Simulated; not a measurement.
**How far is this Y3AlN4 from the hull?**

Level of theory: DFT PBE, scalar-relativistic, plane waves, PAW. All cells share a 420 eV cutoff and Γ-centred k meshes spaced at most about 0.3 Å⁻¹ (2π included). No spin polarisation.

Energies over the elements count from the elements' standard structures at the same level (N₂ as a molecule), with no fitted energy shifts.

All energies are static (0 K, no zero-point motion).

The competitors are the elements and 11 reference phases of this chemical system (from databases or known types, among them AlN, Y2Al, Y2AlN3, Y3Al, Y3Al2, Y5Al3, YAl, YAl2), relaxed at the same level; other known phases may be missing.

The candidate was reached from: Y and Al ordered on rock salt sites.

```yaml
crystal:
  lattice:
    - [3.33815, 0.00000, 0.00000]
    - [0.00000, 4.82421, 0.00000]
    - [0.00000, 0.00000, 6.67045]
  atoms:
    - { symbol: Y, position: [0.50000, 0.50000, 0.24038] }
    - { symbol: Y, position: [0.00000, 0.00000, 0.50000] }
    - { symbol: Y, position: [0.50000, 0.50000, 0.75962] }
    - { symbol: Al, position: [0.00000, 0.00000, 0.00000] }
    - { symbol: N, position: [0.00000, 0.50000, 0.50000] }
    - { symbol: N, position: [0.50000, 0.00000, 0.77442] }
    - { symbol: N, position: [0.00000, 0.50000, 0.00000] }
    - { symbol: N, position: [0.50000, 0.00000, 0.22558] }
```

Q: Into what would it decompose?

A: Its formation energy is -1.349 eV/atom. The lowest competing mixture at this composition is this:

```csv
phase,space group,source,share of atoms,ΔE_f (eV/atom)
AlN,P6_3mc (No. 186),COD,0.2500,-1.368
YN,Fm-3m (No. 225),textbook type,0.7500,-1.699
```

The mixture lies at -1.616 eV/atom, and the candidate lies 0.27 eV/atom above it. The candidate matches no cell in the subsets of the Crystallography Open Database and the Materials Project at hand. A phase this far over the hull is unlikely to be made. Shaken at random and relaxed again it fell by 50 meV/atom, so it probably isn't a firm minimum.
